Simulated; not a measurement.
In DFT-r²SCAN with PAW potentials, GaN in the rock salt structure (Fm-3m) relaxes to a = 4.217 Å. Ga has 6 nearest neighbours from 2.11 Å (octahedral); N has 6 nearest neighbours from 2.11 Å (octahedral). Its formation energy from the elements is -0.17 eV/atom, with no fitted shifts.

The Kohn–Sham gap is 1.16 eV (indirect). The valence maximum lies on the K–Γ line, 53 % of the way from K and the conduction minimum at X (3 equivalent valleys). The screened hybrid HSE06 puts the gap at 1.90 eV. Gap from r²SCAN with spin–orbit coupling: 1.16 eV. The electron mass is 0.19, 0.19, 0.46 mₑ (principal values). The hole mass is 0.28, 1.1, 4.0 mₑ (principal values).

The bulk modulus is 243 GPa. The relaxed-ion elastic constants in GPa are C11 = 369, C12 = 181, C44 = 235. The elastic constants imply a Debye temperature near 732 K. Bader charges are Ga +1.76, N -1.76 e.

This is a known high-pressure phase of the composition, computed here at zero pressure and temperature. The r²SCAN relaxation kept the symmetry of its start; whether a distortion lowers the energy is not shown. The references are the lowest solids computed at this level, not always the standard phases (solids in place of the gases). Spin–orbit coupling is left out wherever it is not named.

Potentials: the later of the program's two PAW sets.
